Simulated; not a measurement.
Si:
```
Si
1.0
    5.71544     0.00000     0.00000
    0.00000     7.14554     0.00000
    0.00000     0.00000    28.00000
Si
6
Cartesian
  2.85772   2.52961  14.50760
  2.85772   4.61593  13.49240
  4.57202   1.14245  13.92180
  4.57202   6.00309  14.07820
  1.14342   1.14245  13.92180
  1.14342   6.00309  14.07820
```
The layer is periodic in x and y and isolated along z.

Relaxed with PBE.

Task: All from DFT-PBE with PAW potentials, unless another level is named. Give the electronic character.

Result: metallic.

Task: Next, the work function?

Result: 4.41 eV.

Space group P2/m. The layer was typed in or built on a layer type; whether it exists free-standing was not checked. Symmetry was held in the PBE relaxation; its stability against distortions is not shown here.

Potentials: the later of the program's two PAW sets.
